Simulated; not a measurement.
Ge2Sb2Te5 in space group P3m1 (No. 156; Pearson symbol hP9), plane-wave PAW PBE+D3(BJ), all energies at zero smearing, with the estimated change up to a 700 eV cutoff added, with one set of potentials and settings (totals compare only within such a set). Cell of 9 atoms (5 Te, 2 Sb, 2 Ge): -56464.122 eV.

```json
[
 {"element": "Te", "reference phase": "P3_221, 3 atoms in the cell", "E (eV/atom)": "-6980.4930"},
 {"element": "Sb", "reference phase": "R-3m, 2 atoms in the cell", "E (eV/atom)": "-6485.0389"},
 {"element": "Ge", "reference phase": "Fd-3m, 2 atoms in the cell", "E (eV/atom)": "-4295.2765"}
]
```

Formation energy per atom, worked out: (-56464.122 − 5×(-6980.4930) − 2×(-6485.0389) − 2×(-4295.2765))/9 = -0.114 eV/atom (-11 kJ per mol of atoms), at 0 K, without zero-point energy or fitted corrections.

The start of the workflow was typed in or built on a structure type; neither database checked (COD, Materials Project) lists it. It is not the phase usual at ambient conditions (space group No. 164). The PBE+D3(BJ) relaxation kept the symmetry of its start; its stability against distortions is not shown here. The references are the lowest solids computed at this level, not always the standard phases. Scalar-relativistic: spin–orbit coupling is off unless named, which matters more the heavier the elements.

Potentials: the earlier of the program's two PAW sets.
